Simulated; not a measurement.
An unnamed-code run. Input:

Unnamed-code input:
```yaml
crystal:
  lattice:
    - [3.2445932592, 0.0, 0.0]
    - [-1.6222966296, 2.8099001874, 0.0]
    - [0.0, 0.0, 5.2633995303]
  atoms:
    - { symbol: Ga, position: [0.3333333333, 0.6666666667, 0.0221688518] }
    - { symbol: N, position: [0.3333333333, 0.6666666667, 0.371222294] }
    - { symbol: Zn, position: [0.6666666667, 0.3333333333, 0.4714960819] }
    - { symbol: O, position: [0.6666666667, 0.3333333333, 0.8882577723] }
kpoints:
  mp_grid: { grid: [14, 14, 8] }
hamiltonian:
  xc: r2scan
  pseudopotentials: { paw: { folder: ./paw }, kind: paw }
scf:
  occupations: { method: gaussian, width: 0.05 }
relax:
  f_tol: 0.002
  max_steps: 60
  cell: { stress_tol: 0.03 }
output: { eigenvalues: true }
```

Output (shortened):

```
Relaxation: its limit of steps is 60 (relax.max_steps)
Pseudopotentials: kind: paw
Pseudopotential: Ga, paw, valence charge 13
Pseudopotential: N, paw, valence charge 5
Pseudopotential: Zn, paw, valence charge 12
Pseudopotential: O, paw, valence charge 6
Functional definition: r2SCAN
Crystal: 4 atoms, lattice volume = 47.986 Å³
Basis set: ecut = 500 eV, 1225 PW (Γ), exchange–correlation on 96×96×160 points (64 copies of the dense FFT grid, shifted against one another)
Bands: 22, of which v1, the nominal top of the filled ones, is band 18 counted from 1 (17 counted from 0)
Symmetry: 6 space group operations
Space group: P3m1 (ITA 156), of the structure as read, at distance tolerance 3.6e-5 Å
k-points: 168 of 1568 (time reversal used)
PAW frozen core: Ga, regenerated for the run's functional
PAW frozen core: N, regenerated for the run's functional
PAW frozen core: Zn, regenerated for the run's functional
PAW frozen core: O, regenerated for the run's functional
Initial density: superposition of atomic densities (chi_scale 0.1, normalization cell, long waves kept (reshape's long-wave potential 0.26 eV rms))
Initial wavefunctions: pseudopotential atomic-orbital guess
Eigensolver: davidson
Functional: x = r2scan, c = r2scan; τ floored in thin density (d = 2e-4 eV/Å³)
all-band conjugate gradients solve this SCF's bands
SCF 1 converged in 12 iterations: F = -8070.182836 eV  dr2 = 1.32e-8
relax step   1: F+E_penalty+E_count = -8070.18283640 eV  Δ(F+E_penalty+E_count) = +0.000e0 eV  max|allowed force component| = 9.876e-3 eV/Å  Δτ_max = 0.0000 Å  P = -0.009 GPa  Ω = 47.986 Å³  (12 SCF iters, dr2 threshold 1.00e-7 eV, accepted)
density extrapolation: transplant  |δρ|_rms = 7.494e-2 e/Å³  SAD shift = 8.747e-4 e/Å³
Crystal: 4 atoms, lattice volume = 47.986 Å³
Initial density: handed on by an earlier stage of this run
Initial wavefunctions: those handed on with the density
SCF 2 converged in 4 iterations: F = -8070.182838 eV  dr2 = 8.81e-10
relax step   2: F+E_penalty+E_count = -8070.18283814 eV  Δ(F+E_penalty+E_count) = -1.733e-6 eV  max|allowed force component| = 5.177e-3 eV/Å  Δτ_max = 0.0001 Å  P = -0.004 GPa  Ω = 47.986 Å³  energy of the carried Pulay correction = +1.955e-7 eV  (4 SCF …
density extrapolation: transplant  |δρ|_rms = 7.494e-2 e/Å³  SAD shift = 8.272e-4 e/Å³
Crystal: 4 atoms, lattice volume = 47.986 Å³
SCF 3 converged in 5 iterations: F = -8070.182839 eV  dr2 = 5.37e-10
relax step   3: F+E_penalty+E_count = -8070.18283879 eV  Δ(F+E_penalty+E_count) = -6.496e-7 eV  max|allowed force component| = 8.652e-4 eV/Å  Δτ_max = 0.0001 Å  P = +0.001 GPa  Ω = 47.986 Å³  energy of the carried Pulay correction = +2.477e-7 eV  (5 SCF …
Crystal: 4 atoms, lattice volume = 47.986 Å³
Initial wavefunctions: pseudopotential atomic-orbital guess (no wavefunctions were taken with the density)
SCF 4 converged in 4 iterations: F = -8070.182839 eV  dr2 = 7.91e-12
relax step   4: F+E_penalty+E_count = -8070.18283876 eV  Δ(F+E_penalty+E_count) = +2.155e-8 eV  max|allowed force component| = 8.672e-4 eV/Å  Δτ_max = 0.0000 Å  P = +0.001 GPa  Ω = 47.986 Å³  stress off target by 2.03e-3 GPa  SCF on the basis re-selected at …
SCF converged after 4 iterations
Stability not checked: this state was not tested for a lower state beside it, because too few of the mixer's solves of this state at the end of the SCF gave a …
Free energy (F): -8070.182839 eV
Harris-Foulkes:  -8070.182839 eV  (|F-HF|=8.19e-12)
Internal energy: -8070.181837 eV  (E = F + TS)
E sigma→0 (E₀):  -8070.182338 eV
Entropy (-TS):   -0.001002 eV (-0.250 meV/atom)
Fermi energy:    9.539213 eV
--- Per-component energies (eV) ---
  E_band       = -12.298166
  E_kinetic    = 554.737858
  E_local      = -3736.547169  (includes V_loc(G=0)·N_el)
  E_nonlocal   = 826.883305
  E_hartree    = 1775.682253
  E_xc         = -255.722748
  E_vxc        = -292.234932  (∫ρ·V_xc dr)
  E_paw        = -4222.416663  (= ΣΔE_a)
  E_vpaw       = -933.256225  (= ΣTr[D̂ρ^β])
  E_aug_tail   = 0.000336  (compensation charges beyond the density's cutoff)
  E_vtau       = 16.754048  (kinetic-family band-sum trace: ∫τ·v_τ [+ j·A + Jᵃ·Aᵃ] dr)
  E_ewald      = -3011.901820
  E_core_change = -0.897188  (= ΣΔE_core)
  E_smearing   = -0.001002  (= −TS)
  E_closure    = 0.000000  (closes the sum)
  Σ components = -8070.182839   (vs F -8070.182839, Δ=0.00e0)
--- Forces (eV/Å), atoms counted from 1 ---
  atom   1  Ga     0.00000000     0.00000000     0.00038959
  atom   2  N      0.00000000     0.00000000    -0.00078220
  atom   3  Zn     0.00000000     0.00000000     0.00086412
  atom   4  O      0.00000000     0.00000000    -0.00048366
  max |Σ_I F_I| component: 1.22e-5 eV/Å
--- Stress (GPa, compression-positive) ---
        0.000361       0.000000       0.000000
        0.000000       0.000361       0.000000
        0.000000       0.000000       0.002032
  P = ⅓ Tr σ = 0.0009 GPa (0.009 kbar)
  The stress holds the Pulay correction. Without it, at fixed plane waves, as pw.x and ABINIT print it: P = -0.1180 GPa
  The stress includes an estimate of the error left by incomplete SCF convergence (largest component 0.0000 GPa).
--- Band table (eV; the first three rows and the last of 168) ---
  k-point 0: bands = ["-12.5866", "-7.6358", "-6.8937", "-6.8937", "-6.6122", "-6.6122", "-5.5315", "1.3292", "2.6879", "2.6879", "3.1550", "3.5925", "3.5925", "4.4948", "4.4948", "7.2978", "8.1635", "9.6289", "9.6289", "13.6876", "16.8624", "18.4698"]
  k-point 1: bands = ["-12.5834", "-7.6252", "-6.8937", "-6.8937", "-6.6122", "-6.6122", "-5.5711", "1.3632", "2.6865", "2.6865", "3.2409", "3.5853", "3.5853", "4.5091", "4.5091", "6.8235", "8.6531", "9.6224", "9.6224", "13.6367", "16.8466", "18.4504"]
  k-point 2: bands = ["-12.5758", "-7.5986", "-6.8937", "-6.8937", "-6.6124", "-6.6124", "-5.6665", "1.4380", "2.6833", "2.6833", "3.4943", "3.5689", "3.5689", "4.5428", "4.5428", "6.1213", "9.3806", "9.6066", "9.6066", "13.4722", "16.8590", "18.4065"]
  k-point 167: bands = ["-12.0986", "-7.2817", "-6.7587", "-6.6921", "-6.6666", "-6.2622", "-4.9389", "0.6466", "1.8790", "2.5224", "3.3278", "3.4638", "3.5810", "3.7587", "4.1451", "5.8540", "6.3614", "6.8412", "13.8568", "14.4431", "14.9463", "16.2674"]
  band table: 22 of 22 bands, residual norms ≤ 1.0e-3 eV
--- Relaxed structure (3 steps of the walk, 3 accepted, 1 SCFs on fresh bases) ---
  F+E_penalty+E_count = -8070.18283876 eV   max|allowed force component| = 8.672e-4 eV/Å   (the final SCF, on the basis selected at the relaxed cell)
to start a new deck from the relaxed geometry:
  cell:  # Å, volume = 47.9860 Å³
    - [3.2446324047519766, 0.0, 0.0]
    - [-1.6223162023759883, 2.8099340884574047, 0.0]
    - [0.0, 0.0, 5.263235921398743]
  atoms:
    - { symbol: Ga, position: [0.33333333333333326, 0.6666666666666666, 0.022220623575600826] }
    - { symbol: N, position: [0.33333333333333326, 0.6666666666666666, 0.3712022275001977] }
    - { symbol: Zn, position: [0.6666666666666666, 0.3333333333333333, 0.471466512775936] }
    - { symbol: O, position: [0.6666666666666666, 0.3333333333333333, 0.8882556361482653] }
```

Cost: very roughly 4 core-minutes on shared cores.

The start of the workflow was typed in or built on a structure type; the Crystallography Open Database copy checked does not list it. It is a hypothetical ordering of a wurtzite-type cell, in which each Ga has one N and three O neighbours and each Zn one O and three N. This ordering comes out without a gap here, whereas real solid solutions of GaN and ZnO are semiconductors, so its bands don't stand for theirs. Whether it is the stable phase at ambient conditions was not checked. The cell was relaxed with r²SCAN under the symmetry of its start; whether a distortion lowers the energy is not shown. Spin–orbit coupling is left out wherever it is not named.

Potentials: the earlier of the program's two PAW sets. The files were generated under PBE; for other functionals the program regenerates the frozen cores, and for LDA and PBEsol the local potential too.

The unnamed code is a plane-wave DFT program.
